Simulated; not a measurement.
Monolayer NiO2 (puckered pentagonal (PdSe2)-type, P2_1/c in the vacuum cell, 6 atoms) under equal strain ε along x and y, atoms relaxed, the unnamed program at the r²SCAN+D4 level (PAW). Strained cells keep size and symmetry, so buckling is not allowed; words on stability below refer to the unstrained layer.

```tsv
ε (%)	tension xx (N/m)	gap on the k-mesh (eV)
-4	-5.28	1.48
-2	-2.63	1.22
0	0.00	0.91
2	2.56	0.62
4	?	?
```

Fit the shown tensions and predict the withheld one.

A parabola gives σ = -0.01 + 129.6ε + (-56)ε² N/m, whose slope estimates C11 + C12. At ε = 0.04 that is 5.08 N/m. The run itself gave 4.99 N/m.

Do the same for the gap, with a straight line.

E_g = 0.91 + (-14.45)ε eV gives 0.33 eV. The run gave 0.35 eV.

The layer was typed in or built on a layer type; whether it exists free-standing was not checked. The r²SCAN+D4 relaxation kept the symmetry of its start; whether a distortion lowers the energy is not shown. No spin polarisation was allowed. No Hubbard U is applied.

Potentials: the later of the program's two PAW sets.
